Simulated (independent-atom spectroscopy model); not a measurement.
## X-ray reflectivity of NiO / SrTiO₃

Model calculation of the specular X-ray reflectivity by Parratt recursion with Névot-Croce roughness and Henke factors; no beam divergence or background; θ is the grazing angle of incidence, not 2θ. Photon energy 17479.3 eV; layers from the top.

```
 layer  density (g/cm³)  thickness (nm)  roughness of its top (nm)
   NiO             6.56              24                       0.92
SrTiO₃             5.12       substrate                       0.48
```

(θ (°), log₁₀ R): (0.070, -0.01), (0.090, -0.02), (0.110, -0.02), (0.130, -0.03), (0.150, -0.06), (0.170, -0.21), (0.190, -1.24), (0.210, -1.05), (0.230, -1.70), (0.250, -1.88), (0.270, -1.77), (0.290, -2.24), (0.310, -2.70), (0.330, -2.37), (0.350, -2.51), (0.370, -3.17), (0.390, -3.20), (0.410, -2.92), (0.430, -3.15), (0.450, -3.95), (0.470, -3.71), (0.490, -3.44), (0.510, -3.70), (0.530, -4.69), (0.550, -4.26), (0.570, -3.94), (0.590, -4.19), (0.610, -5.36), (0.630, -4.83), (0.650, -4.42), (0.670, -4.62), (0.690, -5.70), (0.710, -5.40), (0.730, -4.89), (0.750, -5.03), (0.770, -5.82), (0.790, -5.89), (0.810, -5.34), (0.830, -5.41), (0.850, -5.96), (0.870, -6.21), (0.890, -5.78), (0.910, -5.78), (0.930, -6.15), (0.950, -6.42), (0.970, -6.17), (0.990, -6.15), (1.010, -6.39), (1.030, -6.62), (1.050, -6.53), (1.070, -6.50), (1.090, -6.66), (1.110, -6.84), (1.130, -6.85), (1.150, -6.84), (1.170, -6.95), (1.190, -7.10), (1.210, -7.15), (1.230, -7.17), (1.250, -7.25)

The reflectivity stays below one half from 0.19° on. Away from its ends the grid shows 12 minima deeper than 0.02 in log₁₀ R, and log₁₀ R is -7.3 at 1.25°.
